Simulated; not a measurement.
A run. Input:

Input:
```yaml
crystal:
  lattice:
    - [4.7760159542, 0.0, 0.0]
    - [0.0, 4.7760159542, 0.0]
    - [0.0, 0.0, 4.7760159542]
  atoms:
    - { symbol: La, position: [0.0, 0.5, 0.5] }
    - { symbol: La, position: [0.5, 0.0, 0.5] }
    - { symbol: La, position: [0.5, 0.5, 0.0] }
    - { symbol: Ga, position: [0.0, 0.0, 0.0] }
kpoints:
  mp_grid: { grid: [9, 9, 9] }
  band_path:
    path:
      - [[0.0, 0.0, 0.0], [0.0, 0.5, 0.0], [0.5, 0.5, 0.0], [0.0, 0.0, 0.0], [0.5, 0.5, 0.5], [0.0, 0.5, 0.0]]  # Γ-X-M-Γ-R-X
      - [[0.5, 0.5, 0.5], [0.5, 0.5, 0.0]]  # R-M
    npoints: 18
basis: { xc_grid: 2 }
hamiltonian:
  xc: lda
  pseudopotentials: { kind: paw }
scf:
  n_extra_bands: 8
  convergence: { dr2_threshold: 0.0000000001 }
  occupations: { method: gaussian, width: 0.1 }
checkpoint: { write: metal.run }
output:
  forces: true
  stress: true
  eigenvalues: true
  cutoff_correction: 700 eV
  dos:
    e_range: [-15.0, 12.0]
    de: 0.05
    nscf_kmesh: { grid: [13, 13, 13] }
    projected: { site_lists: { cell: [Ga, La] } }
```

Output (shortened):

```
La: projections on atomic orbitals take those of the free atom [Kr 4d10] 4f0 5s2 5p6 5d1 6s2, of charge +0.00 (hamiltonian.pseudopotentials.projection_atoms) …
Pseudopotential: La, paw, valence charge 11
Pseudopotential: Ga, paw, valence charge 13
Functional definition: SPW92
Crystal: 4 atoms, lattice volume = 108.942 Å³
Basis set: ecut = 420 eV, 2103 PW (Γ), exchange–correlation on 64×64×64 points (8 copies of the dense FFT grid, shifted against one another)
Bands: 31, of which v1, the nominal top of the filled ones, is band 23 counted from 1 (22 counted from 0)
Symmetry: 48 space group operations
Space group: Pm-3m (ITA 221), of the structure as read, at distance tolerance 4.8e-5 Å
k-points: 35 of 729
SCF iter   1: F=—  HF=-21936.625338 eV  |F-HF|=—  |Δ(HF+E_count)|=         —  Δρ=6.76e-3  dr2=5.60e-2  ethr=1.77e-3  ⟨swp⟩=4.9  Hψ=4860  notcnv=0
preconditioner: auto → Kerker (q_TF=auto, 2.363 Å⁻¹)
SCF iter   2: F=—  HF=-21936.613865 eV  |F-HF|=—  |Δ(HF+E_count)|=   1.15e-2  Δρ=3.77e-3  dr2=2.12e-2  ethr=1.22e-4  ⟨swp⟩=2.8  Hψ=2121  notcnv=0  defer=83
SCF iter   3: F=—  HF=-21936.607984 eV  |F-HF|=—  |Δ(HF+E_count)|=   5.88e-3  Δρ=7.00e-4  dr2=8.32e-4  ethr=4.60e-5  ⟨swp⟩=2.5  Hψ=1658  notcnv=0  defer=83
SCF iter   4: F=—  HF=-21936.607850 eV  |F-HF|=—  |Δ(HF+E_count)|=   1.34e-4  Δρ=4.63e-4  dr2=1.56e-4  ethr=1.81e-6  ⟨swp⟩=2.3  Hψ=1520  notcnv=0  defer=83
SCF iter   5: F=—  HF=-21936.607684 eV  |F-HF|=—  |Δ(HF+E_count)|=   1.66e-4  Δρ=1.14e-4  dr2=1.46e-5  ethr=3.38e-7  ⟨swp⟩=2.0  Hψ=1338  notcnv=0  defer=83
SCF iter   6: F=—  HF=-21936.607681 eV  |F-HF|=—  |Δ(HF+E_count)|=   2.93e-6  Δρ=2.64e-5  dr2=5.85e-7  ethr=3.17e-8  ⟨swp⟩=2.1  Hψ=1463  notcnv=0  defer=83
SCF iter   7: F=—  HF=-21936.607681 eV  |F-HF|=—  |Δ(HF+E_count)|=   1.23e-7  Δρ=4.36e-6  dr2=2.05e-8  ethr=1.27e-9  ⟨swp⟩=2.1  Hψ=1575  notcnv=0  defer=83
SCF iter   8: F=—  HF=-21936.607681 eV  |F-HF|=—  |Δ(HF+E_count)|=   4.07e-9  Δρ=1.25e-6  dr2=1.85e-9  ethr=4.45e-11  ⟨swp⟩=2.2  Hψ=1811  notcnv=0  defer=83
SCF iter   9: F=-21936.607681 eV  HF=-21936.607681 eV  |F-HF|=7.28e-12  |Δ(HF+E_count)|=  2.26e-10  Δρ=2.07e-7  dr2=3.23e-11  ethr=1.00e-12  ⟨swp⟩=11.7  Hψ=5953  notcnv=0
SCF 1 converged in 9 iterations: F = -21936.607681 eV  dr2 = 3.23e-11
NSCF: frozen V_eff on 110 k-points
NSCF: frozen V_eff on 84 k-points
SCF converged after 9 iterations
Free energy (F): -21936.607681 eV
Harris-Foulkes:  -21936.607681 eV  (|F-HF|=7.28e-12)
Internal energy: -21936.582047 eV  (E = F + TS)
E sigma→0 (E₀):  -21936.594864 eV
Entropy (-TS):   -0.025634 eV (-6.409 meV/atom)
Estimated correction to a cutoff of 700 eV: -0.002042 eV
Fermi energy:    12.790364 eV
--- Per-component energies (eV) ---
  E_band       = -58.627635
  E_kinetic    = 705.798252
  E_local      = -2769.160046  (includes V_loc(G=0)·N_el)
  E_nonlocal   = 720.616078
  E_hartree    = 1200.339273
  E_xc         = -489.303575
  E_vxc        = -507.903231  (∫ρ·V_xc dr)
  E_paw        = -17641.103662  (= ΣΔE_a)
  E_vpaw       = -608.656962  (= ΣTr[D̂ρ^β])
  E_aug_tail   = -0.000129  (compensation charges beyond the density's cutoff)
  E_ewald      = -3666.464867
  E_core_change = 2.696629  (= ΣΔE_core)
  E_smearing   = -0.025634  (= −TS)
  E_closure    = 0.000000  (closes the sum)
  Σ components = -21936.607681   (vs F -21936.607681, Δ=0.00e0)
  [band-id]    e_kinetic+e_local+e_nonlocal+2·e_hartree+e_vxc+e_vpaw+e_augmentation_tail = -58.627493   (vs E_band -58.627635, Δ=1.42e-4)
--- Forces (eV/Å), atoms counted from 1 ---
  atom   1  La     0.00000000     0.00000000     0.00000000
  atom   2  La     0.00000000     0.00000000     0.00000000
  atom   3  La     0.00000000     0.00000000     0.00000000
  atom   4  Ga     0.00000000     0.00000000     0.00000000
  max |Σ_I F_I| component: 0.0 eV/Å
--- Stress (GPa, compression-positive) ---
       -0.000095       0.000000       0.000000
        0.000000      -0.000095       0.000000
        0.000000       0.000000      -0.000095
  P = ⅓ Tr σ = -0.0001 GPa (-0.001 kbar)
--- Band table (eV; the first three rows and the last of 35) ---
  k-point 0: bands = ["-19.9506", "-19.3404", "-19.3404", "-4.4364", "-4.4364", "-4.4364", "-3.0489", "-3.0489", "-3.0489", "-2.3770", "-2.3770", "-2.3770", "-1.3150", "-1.3150", "-1.3150", "-1.3079", "-1.3079", "6.3277", "9.8446", "11.6152", "11.6152", …
  k-point 1: bands = ["-19.9351", "-19.3575", "-19.3400", "-4.4058", "-4.4058", "-4.3901", "-3.0674", "-3.0674", "-3.0632", "-2.4628", "-2.4066", "-2.4066", "-1.3149", "-1.3108", "-1.3108", "-1.3072", "-1.3042", "6.4357", "9.9993", "11.5906", "11.6504", …
  k-point 2: bands = ["-19.8910", "-19.4058", "-19.3390", "-4.3203", "-4.3203", "-4.2532", "-3.1255", "-3.1255", "-3.0989", "-2.6970", "-2.4778", "-2.4778", "-1.3148", "-1.3052", "-1.3003", "-1.3003", "-1.2949", "6.7323", "10.4294", "11.2394", "11.7472", …
  k-point 34: bands = ["-19.5531", "-19.5342", "-19.5342", "-5.1531", "-4.2450", "-4.2350", "-4.2350", "-2.5066", "-2.5066", "-2.3613", "-2.3613", "-2.3542", "-1.3114", "-1.3098", "-1.3098", "-1.2986", "-1.2986", "6.6652", "11.5985", "11.7894", "11.7894", …
```

Cost: around 30 core-seconds (rough) on shared cores.

The workflow started from an entry of the Crystallography Open Database (COD). Its standing as an ambient phase is unchecked. Symmetry was held in the LDA relaxation; of distortions, only those at the zone centre were tested. The volume moved by -40 % from the start of the relaxation. The volume fell by over 15 % from the filed cell, which may lack light atoms or belong to other conditions. Scalar-relativistic: spin–orbit coupling is off unless named, which matters more the heavier the elements.

Potentials: the later of the program's two PAW sets.

The program is a plane-wave DFT code.
